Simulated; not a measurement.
Here is the system:

MgO:
```yaml
crystal:
  lattice:
    - [0.00000, 2.10211, 2.10211]
    - [2.10211, 0.00000, 2.10211]
    - [2.10211, 2.10211, 0.00000]
  atoms:
    - { symbol: O, position: [0.00000, 0.00000, 0.00000] }
    - { symbol: Mg, position: [0.50000, 0.50000, 0.50000] }
```

This is the r²SCAN-relaxed structure.

Problem. All from r²SCAN (plane waves, PAW), unless another level is named. Estimate the Bader charges.

Solution. O -1.74, Mg +1.74 e.

Space group Fm-3m (rock salt). The r²SCAN relaxation kept the symmetry of its start.

Potentials: the later of the program's two PAW sets.
